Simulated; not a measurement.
**Computed properties of GaAs**

GaAs:
```cif
data_As8Ga8
_chemical_formula_sum 'Ga8 As8'
_space_group_name_H-M_alt 'P 1'
_space_group_IT_number 1
_cell_length_a 6.92705
_cell_length_b 6.92705
_cell_length_c 6.92705
_cell_angle_alpha 90.000
_cell_angle_beta 90.000
_cell_angle_gamma 90.000
loop_
_space_group_symop_operation_xyz
  'x, y, z'
loop_
_atom_site_label
_atom_site_type_symbol
_atom_site_fract_x
_atom_site_fract_y
_atom_site_fract_z
_atom_site_occupancy
Ga1 Ga 0.34205 0.34205 0.34205 1
Ga2 Ga 0.65795 0.65795 0.65795 1
Ga3 Ga 0.15795 0.65795 0.84205 1
Ga4 Ga 0.84205 0.34205 0.15795 1
Ga5 Ga 0.84205 0.15795 0.65795 1
Ga6 Ga 0.15795 0.84205 0.34205 1
Ga7 Ga 0.65795 0.84205 0.15795 1
Ga8 Ga 0.34205 0.15795 0.84205 1
As1 As 0.13997 0.13997 0.13997 1
As2 As 0.86003 0.86003 0.86003 1
As3 As 0.36003 0.86003 0.63997 1
As4 As 0.63997 0.13997 0.36003 1
As5 As 0.63997 0.36003 0.86003 1
As6 As 0.36003 0.63997 0.13997 1
As7 As 0.86003 0.63997 0.36003 1
As8 As 0.13997 0.36003 0.63997 1
```

Space group Pa-3 (No. 205); conventional cell a = b = c = 6.9271 Å, α = β = γ = 90.00°.

Method: PBEsol (plane waves, PAW). Structure relaxed to zero pressure with the same functional. Other levels are named where they apply.

**Cell and energy**

```yaml
volume_per_atom: 20.77 Å³
density: 5.78 g/cm³
Formation energy from the elements (no fitted shifts): -0.20 eV/atom
```

**Electronic structure**

```yaml
electronic_character: no gap, with almost no states at the Fermi level (zero-gap or semimetallic)
Density of states at the Fermi level: 0.01 states/eV per atom (mean over ±0.08 eV)
Gap with spin–orbit coupling: none (metallic)
```

**Mechanics**

```yaml
Bulk modulus (Birch–Murnaghan fit): 67.2 GPa
Pressure derivative B′: 4.7
Elastic constants (relaxed ions, GPa): C11 = 123, C12 = 39.0, C44 = 45.3
mechanical_stability: stable (all eigenvalues of C positive)
hill_bulk_and_shear_moduli: 67.2 and 44.0 GPa
Young's modulus: 108 GPa
Poisson's ratio: 0.23
debye_temperature_from_the_elastic_constants: 331 K
```

The first step of the workflow began from a Materials Project structure, measured or hypothetical; the Crystallography Open Database copy checked does not list it. It is not the phase usual at ambient conditions (space group No. 216). The PBEsol relaxation kept the symmetry of its start; its stability against distortions is not shown here. As this level gives no gap, shear constants depend on the k-mesh and smearing (Fermi–Dirac, 0.1 eV here). The references are the lowest solids computed at this level, not always the standard phases. Scalar-relativistic: spin–orbit coupling is off unless named, which matters more the heavier the elements.

Potentials: the later of the program's two PAW sets.
